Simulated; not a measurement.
Question: Ti (bcc (W type), space group No. 229) is relaxed with the unnamed program at the PBEsol level (PAW). What lattice parameters of the conventional cell result?

Answer: a = 3.210 Å.

Space group Im-3m (bcc (W type)). This is a known high-temperature phase of the composition, computed here at zero pressure and temperature. Symmetry was held in the PBEsol relaxation. At this level the phase is dynamically unstable (imaginary phonons). The run is not spin-polarised.

Potentials: the earlier of the program's two PAW sets. The files were generated under PBE; for other functionals the program regenerates the frozen cores, and for LDA and PBEsol the local potential too.
